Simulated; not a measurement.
An input:

Input:
```yaml
crystal:
  lattice:
    - [5.55786, 0.0, 0.0]
    - [0.0, 5.55786, 0.0]
    - [0.0, 0.0, 5.55786]
  atoms:
    - { symbol: B, position: [0.25, 0.5, 0.0] }
    - { symbol: B, position: [0.75, 0.5, 0.0] }
    - { symbol: B, position: [0.0, 0.25, 0.5] }
    - { symbol: B, position: [0.0, 0.75, 0.5] }
    - { symbol: B, position: [0.5, 0.0, 0.25] }
    - { symbol: B, position: [0.5, 0.0, 0.75] }
    - { symbol: P, position: [0.5, 0.25, 0.0] }
    - { symbol: P, position: [0.5, 0.75, 0.0] }
    - { symbol: P, position: [0.0, 0.5, 0.25] }
    - { symbol: P, position: [0.0, 0.5, 0.75] }
    - { symbol: P, position: [0.25, 0.0, 0.5] }
    - { symbol: P, position: [0.75, 0.0, 0.5] }
kpoints:
  mp_grid: { grid: [5, 5, 5] }
basis: { xc_grid: 2 }
hamiltonian:
  xc: pbe
  pseudopotentials: { paw: { folder: ./paw }, kind: paw }
scf:
  occupations: { method: gaussian, width: 0.05 }
relax:
  f_tol: 0.02
  max_steps: 150
  cell: {}
output: { eigenvalues: true }
```

How many symmetry operations and irreducible k-points will the run report?

48 operations, 10 of 125 k-points.

With a cutoff of 420 eV, how many plane waves at Γ?

3407.

It took very roughly 30 core-seconds on shared server cores.

Space group Pm-3n. The start of the workflow was typed in or built on a structure type; neither database checked (COD, Materials Project) lists it. It is not the phase usual at ambient conditions (space group No. 216). The cell was relaxed with PBE under the symmetry of its start; whether a distortion lowers the energy is not shown.

Potentials: the earlier of the program's two PAW sets.

The program is a plane-wave DFT code.
